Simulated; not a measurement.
Relaxed-ion elastic tensor of Ag (A15 (β-W type), space group No. 223) in GPa (Voigt order), the unnamed program at the PBEsol level (PAW); density 10.42 g/cm³, 17.20 Å³ per atom.

```json
[
 {"": "1", "1": "206", "2": "62.3", "3": "62.3", "4": "0.0", "5": "0.0", "6": "0.0"},
 {"": "2", "1": "62.3", "2": "206", "3": "62.3", "4": "0.0", "5": "0.0", "6": "0.0"},
 {"": "3", "1": "62.3", "2": "62.3", "3": "206", "4": "0.0", "5": "0.0", "6": "0.0"},
 {"": "4", "1": "0.0", "2": "0.0", "3": "0.0", "4": "-17.2", "5": "0.0", "6": "0.0"},
 {"": "5", "1": "0.0", "2": "0.0", "3": "0.0", "4": "0.0", "5": "-17.2", "6": "0.0"},
 {"": "6", "1": "0.0", "2": "0.0", "3": "0.0", "4": "0.0", "5": "0.0", "6": "-17.2"}
]
```

Q: Is the crystal mechanically stable?

A: No: the smallest eigenvalue of C is -17.2 GPa.

Space group Pm-3n (A15 (β-W type)). The start of the workflow was typed in or built on a structure type; neither database checked (COD, Materials Project) lists it. It is not the phase usual at ambient conditions (space group No. 225). The cell was relaxed with PBEsol under the symmetry of its start. At this level the phase is mechanically unstable. No spin polarisation was allowed. As this level gives no gap, shear constants depend on the k-mesh and smearing (Fermi–Dirac, 0.1 eV here).

Potentials: the earlier of the program's two PAW sets. The files were generated under PBE; for other functionals the program regenerates the frozen cores, and for LDA and PBEsol the local potential too.
